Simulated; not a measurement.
Relaxed PbI₂ (CdI2 type):

```
CELL_PARAMETERS angstrom
      4.43966     0.00000     0.00000
     -2.21983     3.84486     0.00000
      0.00000     0.00000     6.74199
ATOMIC_POSITIONS crystal
  Pb 0.00000 0.00000 0.00000
  I  0.33333 0.66667 0.28024
  I  0.66667 0.33333 0.71976
```

In this cell atom 3 (I, nearest neighbour Pb at 3.184 Å; its periodic images, 4.4 Å or more away, move with it) is moved by s along Cartesian z, unit vector (0.000, 0.000, 1.000); all other atoms and the cell stay fixed.

Calculation: PBEsol-D3(BJ) (plane waves to 420 eV, PAW, scalar-relativistic). k mesh 7×7×4 (Γ-centred), Fermi-Dirac smearing 0.05 eV. Energies are smeared free energies. PbI2 was relaxed with its symmetry unable to fall. Spin-orbit coupling is left out, though I and Pb are heavy. The PAW data are the program's earlier set. The zero of ΔE is the undisplaced structure.

```csv
s (Å),ΔE (meV/cell)
-0.320,181.8
-0.256,119.0
-0.192,withheld
-0.128,31.0
-0.064,7.9
0.000,0.0
0.064,8.1
0.128,32.8
0.192,74.9
0.256,134.8
0.320,212.8
```

Q: Fit a polynomial form (powers 2, 3, 4) to the given rows and predict ΔE at s = -0.192.

A: Least squares on the 10 given rows: ΔE = (1952)·s² + (472.3)·s³ + (-242.6)·s⁴, in meV/cell with s in Å; root-mean-square residual 0.05 meV/cell. At -0.192 the fit gives 68.3 meV/cell; the calculation gives 68.4 meV/cell, so the interpolation is off by -0.1 (-0.1 %). The quadratic term alone would give 72.0 meV/cell.

(A displaced cell: forces are minus the slopes of the energy, force constants its curvatures, and phonons follow from these.)
